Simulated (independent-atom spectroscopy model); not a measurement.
X-ray reflectivity of Zr / HfO₂ / SiC / Ta / InP

Calculated: specular X-ray reflectivity by Parratt recursion with Névot-Croce roughness and Henke factors; no beam divergence or background; θ is the grazing angle of incidence, not 2θ. Photon energy 17479.3 eV; layers from the top.

```tsv
layer	density (g/cm³)	thickness (nm)	roughness of its top (nm)
Zr	5.84	2.25	0.75
HfO₂	8.82	1.79	0.23
SiC	2.94	1.82	0.44
Ta	14.43	6.92	0.42
InP	4.81	substrate	0.33
```

| θ (°) | log₁₀ R |
| --- | --- |
| 0.09 | -0.02 |
| 0.13 | -0.04 |
| 0.17 | -0.12 |
| 0.21 | -0.40 |
| 0.25 | -1.00 |
| 0.29 | -1.13 |
| 0.33 | -1.46 |
| 0.37 | -2.25 |
| 0.41 | -2.36 |
| 0.45 | -2.08 |
| 0.49 | -2.12 |
| 0.53 | -2.33 |
| 0.57 | -2.70 |
| 0.61 | -3.35 |
| 0.65 | -3.37 |
| 0.69 | -3.01 |
| 0.73 | -2.99 |
| 0.77 | -3.26 |
| 0.81 | -3.87 |
| 0.85 | -4.92 |
| 0.89 | -4.73 |
| 0.93 | -4.79 |
| 0.97 | -4.74 |
| 1.01 | -4.36 |
| 1.05 | -4.21 |
| 1.09 | -4.32 |
| 1.13 | -4.73 |
| 1.17 | -5.86 |
| 1.21 | -5.63 |
| 1.25 | -5.07 |
| 1.29 | -5.04 |
| 1.33 | -5.27 |
| 1.37 | -5.50 |
| 1.41 | -5.45 |
| 1.45 | -5.49 |
| 1.49 | -5.91 |
| 1.53 | -8.94 |
| 1.57 | -5.96 |
| 1.61 | -5.53 |
| 1.65 | -5.50 |
| 1.69 | -5.77 |
| 1.73 | -6.51 |
| 1.77 | -7.02 |
| 1.81 | -6.26 |
| 1.85 | -6.16 |
| 1.89 | -6.45 |
| 1.93 | -7.37 |
| 1.97 | -7.38 |
| 2.01 | -6.79 |
| 2.05 | -6.80 |
| 2.09 | -7.31 |
| 2.13 | -8.71 |
| 2.17 | -7.27 |
| 2.21 | -6.99 |
| 2.25 | -7.10 |
| 2.29 | -7.61 |
| 2.33 | -8.48 |
| 2.37 | -7.71 |
| 2.41 | -7.49 |
| 2.45 | -7.67 |

The reflectivity stays below one half from 0.21° on. Away from its ends the grid shows 11 minima deeper than 0.02 in log₁₀ R, and log₁₀ R is -7.7 at 2.45°. Above the critical angle this step would barely resolve the fastest fringes.
